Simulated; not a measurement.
# Rayleigh speed from elastic constants

Screening note. A thin piezoelectric film on a fast substrate raises the frequency that a given finger pitch reaches and keeps the wave at the surface.

The reference row is diamond. Isotropic (polycrystal) averages. Wavelength 0.8 μm (twice a pitch of 0.4 μm); target 5 GHz. All rows have a gap at this level.

**Data**

Levels of theory: v_l, v_t: r²SCAN, elastic tensor, Hill average; density: r²SCAN, relaxed cell.

Model: ν = (v_l² − 2v_t²)/(2(v_l² − v_t²)); v_R ≈ v_t (0.87 + 1.12ν)/(1 + ν); f = v_R/wavelength; pitch = v_R/2f.

| crystal | v_l (km/s) | v_t (km/s) | density (g/cm³) | Poisson ratio | Rayleigh speed (km/s) | frequency (GHz) | pitch for the target (nm) |
|---|---|---|---|---|---|---|---|
| FeS2 (Pa-3) | 8.31 | 5.36 | 5.05 | 0.144 | 4.832 | 6.04 | 483 |
| Mg2Si (Fm-3m) | 7.95 | 5.05 | 2.00 | 0.162 | 4.570 | 5.71 | 457 |
| RuS2 (Pa-3) | 7.64 | 4.64 | 6.14 | 0.208 | 4.237 | 5.30 | 424 |
| Li2O (anti-fluorite) | 9.53 | 6.05 | 2.08 | 0.162 | 5.474 | 6.84 | 547 |
| diamond, reference | 18.29 | 12.46 | 3.54 | 0.067 | 11.036 | 13.80 | 1100 |
| AlAs (zinc blende) | 6.06 | 3.49 | 3.70 | 0.252 | 3.212 | 4.02 | 321 |

Runs started from generated or typed cells of the structure named: Mg2Si; diamond; AlAs. Of the phases: diamond is metastable against graphite at zero pressure. Run without spin polarisation: FeS2. Spin–orbit coupling is left out unless named.

**Worked example**

For FeS2, step by step:

1. ν = (8.31² − 2 × 5.36²)/(2 × (8.31² − 5.36²)) = 0.144
2. v_R = 5.36 × (0.87 + 1.12 × 0.144)/(1 + 0.144) = 4.832 km/s
3. f = 4.832/0.8 = 6.04 GHz
4. pitch for the target: 500 × 4.832/5 = 483 nm

Worked for diamond:

1. ν = (18.29² − 2 × 12.46²)/(2 × (18.29² − 12.46²)) = 0.067
2. v_R = 12.46 × (0.87 + 1.12 × 0.067)/(1 + 0.067) = 11.036 km/s
3. f = 11.036/0.8 = 13.80 GHz
4. pitch for the target: 500 × 11.036/5 = 1100 nm

**Result**

Ranking by Rayleigh speed, highest first: diamond (11.036 ± 0.41), Li2O (5.474 ± 0.21), FeS2 (4.832 ± 0.18), Mg2Si (4.570 ± 0.18), RuS2 (4.237 ± 0.17), AlAs (3.212 ± 0.13). The ± follows from allowances picked for this note (v_l 3 %, v_t 3 %, 3 % for the model), carried to first order and added in quadrature; ≈ joins neighbours closer than their two ± added in quadrature. At the edge of that rule, so that a last digit could turn the call: FeS2 and Mg2Si. On this figure 0 of 5 candidates do clearly better than the reference.

The usual expectation is that Rayleigh speed falls with density (speed goes as √(modulus/density), and light-element solids have the best ratio). These rows show that weakly (rank correlation −0.37 over 6 rows); without Mg2Si it is −0.60.

**Caveats**

Single-crystal speeds depend on cut and direction, and the film changes the speed. Where several phases of a formula are at hand, those over 0.1 eV/atom above the lowest were not drawn (by r²SCAN where it compared them, else by the largest value; a layered or molecular lowest phase counts only with a dispersion term); other phases could lie lower still. The rows are a sample of crystals with v_t over 3 km/s, picked without regard to agreement with measurement. Limits of the draw: gap over 0.3 eV, v_l over 1.45 v_t, v_t over 3 km/s; for moduli and speeds, an anisotropy index under 2.5, no layered crystals; no unfamiliar magnets, and cubic perovskites only if shown or known to be stable. As a rule kept out of such tables: 4f compounds, open-shell compounds run without a Hubbard term, cells found unstable in the tests at hand, cells close to a higher symmetry, and runs set to a pressure or over 12 % in volume from the crystal's fullest run.
